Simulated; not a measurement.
The cell whose phonons are given is a generated cell of MoS2: the first start was made by placing the elements on the sites of a structure type, and the end was not matched to a known phase here, so it may be hypothetical. Known forms of MoS2 include space group No. 160, 194.

Phonons of a relaxed structure of MoS2 by density-functional perturbation theory (low response-accuracy setting, no LO–TO term) at Γ and zone-boundary points with q components 0 or ½ of the primitive reciprocal vectors. All values below come from PBEsol (plane waves to 420 eV, PAW, scalar-relativistic). Γ-centred k-mesh 10×8×16, Fermi–Dirac smearing 0.05 eV. The values are rounded to 5 cm⁻¹; in metals and narrow-gap cells they move by 10 % and more with mesh and smearing.

```xyz
6
Lattice="5.1696 0.0000 0.0000 0.0000 5.9527 0.0000 0.0000 0.0000 3.1025" Properties=species:S:1:pos:R:3 pbc="T T T"
Mo     2.5848     2.9763     1.5512
Mo     0.0000     0.0000     0.0000
S      3.5452     5.1389     1.5512
S      0.9604     3.7901     0.0000
S      4.2092     2.1625     0.0000
S      1.6244     0.8138     1.5512
```

Space group Pnnm (No. 58), AFLOW prototype AB2_oP6_58_a_g (as in Fe2C).

```tsv
q	wavenumbers (cm⁻¹; i marks imaginary)
Γ	0 (×3), 175, 195, 205, 235, 240, 245, 250 (×2), 260, 280, 285, 295, 330, 400, 465
X (½, 0, 0)	135 (×2), 145 (×2), 175 (×2), 245 (×4), 280 (×2), 290 (×2), 375 (×2), 415 (×2)
Y (0, ½, 0)	110 (×2), 130 (×2), 185 (×2), 265 (×2), 270 (×2), 275 (×4), 370 (×2), 420 (×2)
S (½, ½, 0)	140 (×4), 215 (×2), 225 (×2), 240 (×2), 270 (×2), 280 (×2), 345 (×2), 415 (×2)
```

No instability shows at these points (nothing beyond 15i cm⁻¹, the threshold used here). Other wavevectors were not sampled, so this does not prove stability.

No spin polarisation in the result.
